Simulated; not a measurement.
With the unnamed program at the PBEsol level (PAW), PrN in the rock salt structure (Fm-3m) relaxes to a = 4.969 Å. N has 6 nearest neighbours from 2.48 Å (octahedral); Pr has 6 nearest neighbours from 2.48 Å (octahedral).

Electronic character: metallic (no gap). The magnetic state found is ferromagnetic. The net moment is 0.90 μB per atom.

Bader charges are N -1.61, Pr +1.61 e.

The workflow started from an entry of the Crystallography Open Database (COD). Its standing as an ambient phase is unchecked. Symmetry was held in the PBEsol relaxation; its stability against distortions is not shown here. Spin order of the final state: ferromagnetic, the only order run, not a proven ground state. The cell computed holds one magnetic atom, so no antiferromagnetic order was within reach. The 4f shell is in the valence, and the state reached may lie above the lowest one. No Hubbard U is applied. Spin–orbit coupling is left out wherever it is not named.

Potentials: the later of the program's two PAW sets.
